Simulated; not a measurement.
**Bi2Te2Pb6S7, one structure, two calculations**

Cell: a COD entry (perhaps calculated rather than measured), its atoms then relaxed with PBE in this cell.

```cif
data_structure
_symmetry_space_group_name_H-M 'P 1'
_symmetry_Int_Tables_number 1
_cell_length_a 30.8561
_cell_length_b 30.8561
_cell_length_c 30.8561
_cell_angle_alpha 7.883
_cell_angle_beta 7.883
_cell_angle_gamma 7.883
_cell_volume 479.28
loop_
_atom_site_label
_atom_site_type_symbol
_atom_site_fract_x
_atom_site_fract_y
_atom_site_fract_z
_atom_site_occupancy
Bi1 Bi 0.03608 0.03608 0.03608 1
Bi2 Bi 0.96392 0.96392 0.96392 1
Te3 Te 0.68323 0.68323 0.68323 1
Te4 Te 0.31677 0.31677 0.31677 1
Pb5 Pb 0.74030 0.74030 0.74030 1
Pb6 Pb 0.25970 0.25970 0.25970 1
Pb7 Pb 0.44419 0.44419 0.44419 1
Pb8 Pb 0.55581 0.55581 0.55581 1
Pb9 Pb 0.14807 0.14807 0.14807 1
Pb10 Pb 0.85193 0.85193 0.85193 1
S11 S 0.38849 0.38849 0.38849 1
S12 S 0.61151 0.61151 0.61151 1
S13 S 0.09229 0.09229 0.09229 1
S14 S 0.90771 0.90771 0.90771 1
S15 S 0.79614 0.79614 0.79614 1
S16 S 0.20386 0.20386 0.20386 1
S17 S 0.50000 0.50000 0.50000 1
```

Atoms are numbered from 1 in the order listed; like atoms form one site, named after its first atom.

First run. All values are calculated (DFT, PBE, plane waves and PAW, scalar-relativistic, 420 eV cutoff, Γ-centred 8×8×8 k-points, Fermi–Dirac smearing 0.02 eV), not measured.

```tsv
site	atom	V_zz (10²¹ V/m²)	η
Bi	1	-0.51	0.00
Te	3	1.61	0.00
Pb5	5	0.35	0.00
Pb7	7	0.23	0.00
Pb9	9	0.19	0.00
S11	11	0.31	0.00
S13	13	-0.13	0.00
S15	15	-0.16	0.00
S17	17	-0.16	0.00
```

Second run. The same atoms and settings, except that the functional is r2SCAN and the cutoff is 500 eV.

Task: What does the second run give?

Result: 

```
site  atom   V_zz     η  change of V_zz
  Bi     1  -0.38  0.00           +0.13
  Te     3   0.98  0.00           -0.63
 Pb5     5   0.34  0.00           -0.01
 Pb7     7   0.23  0.00            0.00
 Pb9     9   0.19  0.00            0.00
 S11    11   0.24  0.00           -0.07
 S13    13  -0.15  0.00           -0.02
 S15    15  -0.17  0.00           -0.01
 S17    17  -0.17  0.00           -0.01
```

The largest change of V_zz is on Te, from 1.61 to 0.98. In per cent, |V_zz| changes by -26 on Bi, -39 on Te (all sites that start above 0.5).

Spin–orbit coupling is left out, which by the program's warning shifts gradients at and beside heavy atoms such as Bi and Pb by some per cent, and by up to a factor of two.
For the first run: With a gap of 0.4 eV on this mesh, small gradients can still move by 0.1 × 10²¹ V/m² or more as the k-mesh gets denser.
For the second run: With a gap of 0.7 eV on this mesh, small gradients can still move by 0.1 × 10²¹ V/m² or more as the k-mesh gets denser.

Cost: two timed runs behind this (inputs of 17 atoms) took 11 min of wall time each, on 2 threads of Arm Neoverse N1. Launch command: `dft run input.yaml --threads 2 --pin off --max-ram 5120MiB --backend cpu --events-out ev --progress --plain --runs-dir out`. The hosts were shared, and the program was a development build.
